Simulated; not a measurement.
The relaxed structure here is a generated cell of SnO2: the first start was made by a random draw of sites in a space group, and the end was not matched to a known phase here, so it may be hypothetical. Known forms of SnO2 include space group No. 136.

A relaxed structure of SnO2. The numbers are results of PBE (plane waves to 420 eV, PAW, scalar-relativistic), not measurements.

```xyz
3
Lattice="3.5615 0.0000 0.0000 0.0000 3.5615 0.0000 0.0000 0.0000 2.8534" Properties=species:S:1:pos:R:3 pbc="T T T"
O      0.0000     1.7808     1.4267
O      1.7808     0.0000     1.4267
Sn     1.7808     1.7808     0.0000
```

**Question.** Determine the symmetry and give the standard cell with its independent sites.

**Answer.** Space group P4/mmm (No. 123); a = 3.562 Å, b = 3.562 Å, c = 2.853 Å, α = 90.00°, β = 90.00°, γ = 90.00°

```tsv
atom	site	symmetry	x	y	z
O	2e	mmm.	0.0000	0.5000	0.5000
Sn	1c	4/mmm	0.5000	0.5000	0.0000
```

**Question.** Give the shortest distances between elements (the closest pairs, up to four, under 3.6 Å).

**Answer.** O–Sn 2.28 Å; O–O 2.52 Å; Sn–Sn 2.85 Å.

| Property | Result |
|---|---|
| Volume per atom | 12.06 Å³ |
| Band gap | no gap (metallic) |
| Density of states at the Fermi level | about 0.37 states/eV/atom (0.05 eV Fermi–Dirac broadening, 13×13×16 k-mesh) |

No spin polarisation in the result.

The run could not lower the symmetry of its start; a shaken copy of this end point relaxes with PBE to C2/m (No. 12) at a tolerance of 0.01 Å, P-3m1 (No. 164) at 0.1 Å, 0.77 eV/atom lower.
